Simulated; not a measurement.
# Is this La₂HfO₂ stable against decomposition?

The calculation used DFT PBE, scalar-relativistic, plane waves, PAW. All cells share a 420 eV cutoff and Γ-centred k meshes spaced at most about 0.3 Å⁻¹ (about 0.25 or finer for metals, 2π included). No spin polarisation.

The zero of energy is the elements' standard structures at the same level (O₂ as a molecule); no fitted shifts are applied.

These are static total energies at zero pressure. Spin–orbit coupling, which can matter for Hf, is left out.

The competitors are the elements and 5 reference phases of this chemical system (from databases or known types: HfO2, La2Hf2O7, La2O3, LaO, LaO2), relaxed at the same level; other known phases may be missing.

The candidate was reached from: Cs2PtC2 type (P-3m1).

```cif
data_structure
_symmetry_space_group_name_H-M 'P-3m1'
_symmetry_Int_Tables_number 164
_cell_length_a 3.9781
_cell_length_b 3.9781
_cell_length_c 9.1570
_cell_angle_alpha 90.000
_cell_angle_beta 90.000
_cell_angle_gamma 120.000
_cell_volume 125.50
loop_
_atom_site_label
_atom_site_type_symbol
_atom_site_symmetry_multiplicity
_atom_site_Wyckoff_symbol
_atom_site_fract_x
_atom_site_fract_y
_atom_site_fract_z
_atom_site_occupancy
La1 La 2 d 0.33333 0.66667 0.29788 1
Hf1 Hf 1 a 0.00000 0.00000 0.00000 1
O1 O 2 c 0.00000 0.00000 0.22476 1
```

The lowest competing mixture at this composition:

```csv
phase,space group,source,share of atoms,ΔE_f (eV/atom)
La,-,element,0.1333,0.000
Hf,-,element,0.2000,-0.0012
La2O3,Ia-3 (No. 206),COD,0.6667,-3.419
```

The lowest database cell of Hf (-0.0012) lies slightly below the reference, hence the non-zero entry.

Question: What are the hull's energy here, the candidate's formation energy and its margin?

Answer: The hull lies at -2.280 eV/atom, the weighted sum of the last column. The candidate has -1.987 eV/atom, which is 0.29 eV/atom above it. The candidate matches no cell in the subsets of the Crystallography Open Database and the Materials Project at hand. A phase this far over the hull is unlikely to be made.
